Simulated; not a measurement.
Here is an unrelaxed guess for Mo4Ru.

```
Mo Ru
1.0
     2.92059    0.00000    0.00000
    -1.46029    2.52930    0.00000
     0.00000    0.00000   23.10290
Mo Ru
8 2
Direct
  0.33333 0.66667 0.65000
  0.33333 0.66667 0.85000
  0.33333 0.66667 0.05000
  0.33333 0.66667 0.45000
  0.66667 0.33333 0.95000
  0.66667 0.33333 0.15000
  0.66667 0.33333 0.35000
  0.66667 0.33333 0.55000
  0.33333 0.66667 0.25000
  0.66667 0.33333 0.75000
```

The calculation used DFT PBE, scalar-relativistic, plane waves, PAW. Cutoff 420 eV; k points 6×6×1 on the computed 10-atom cell (Γ-centred); Gaussian smearing, width 0.10 eV; no spin polarisation.

Energies over the elements count from the elements' standard structures at the same level, with no fitted energy shifts.

Question: What does a single point on this coarse mesh give?

Answer: The pressure is -19.2 GPa (the mean over three directions, positive in compression), the largest force is 0.97 eV/Å, and the energy is +0.46 eV/atom against the elements. The shortest distance is 2.86 Å.

Question: How much does it gain on relaxing, and where does it end?

Answer: Relaxing gains about 0.17 eV/atom (the start's value is from the coarse mesh, so the gain is rough) in 16 ionic steps and ends at +0.28 eV/atom on the finer mesh. The symmetry stays P6_3/mmc (No. 194). The volume per atom shrinks by 8.7 %, from 17.1 to 15.6 Å³. The shortest distance goes from 2.86 Å (Mo–Ru and Mo–Mo) to 2.73 Å (Mo–Ru). Conventional cell: a = 2.764 Å, c = 23.532 Å. Around Mo on its first site lie 3 Ru at 2.73 Å and 9 Mo at 2.76–2.92 Å; Mo on its second site is surrounded by 12 Mo at 2.76–2.92 Å; Ru has 6 Mo at 2.73 Å and 6 Ru at 2.76 Å.

The last run used an 18×18×2 mesh (in the run's order of axes) for its 10-atom cell and Gaussian smearing of 0.10 eV. The relaxation can't lower the symmetry of the start. Symmetry constrained the relaxation, so the result can be a saddle point.

Wall-clock times with 10 atoms in the input, where recorded: PBE single point (2 runs), 6.1 to 28 s each; PBE cell relaxation (2 runs), 76 s to 7.1 min each. They ran on one thread of Arm Neoverse V1. Launch command: `dft run input.yaml --threads 1 --pin off --max-ram 2560MiB --backend cpu --events-out ev --progress --plain --runs-dir out`. This isn't a like-for-like benchmark. The hosts were shared with other jobs. The program was a development build.
